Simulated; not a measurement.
Task: Each is relaxed and computed with r²SCAN (plane waves, PAW). Which is the only one with a gap?
A. MgB2, P6/mmm (Mg on 1a, B on 2d)
B. Li4Ge2B, R3m (Pearson symbol hR7)
C. LiMgBN2, I-4m2 (Li on 2d, Mg on 2c, B on 2b, N on 4e)
D. BP, CsCl type

Result: C, LiMgBN2, I-4m2 (Li on 2d, Mg on 2c, B on 2b, N on 4e). LiMgBN2: gap 2.97 eV (indirect); MgB2: metal; Li4Ge2B: metal; BP: metal. Constructed cells (a structure type filled with these elements, in neither database checked): BP, CsCl type. Not the usual ambient phase: BP, CsCl type. Standing as an ambient phase not checked: LiMgBN2, I-4m2 (Li on 2d, Mg on 2c, B on 2b, N on 4e); Li4Ge2B, R3m (Pearson symbol hR7). Perhaps ordered models of mixed-site phases: LiMgBN2, I-4m2 (Li on 2d, Mg on 2c, B on 2b, N on 4e). Unstable at this level: BP, CsCl type. All cells were relaxed under the symmetry of their starts (and spin orders); stability against distortions was not tested throughout. Scalar-relativistic: spin–orbit coupling is off unless named, which matters more the heavier the elements.

Potentials: the later of the program's two PAW sets.
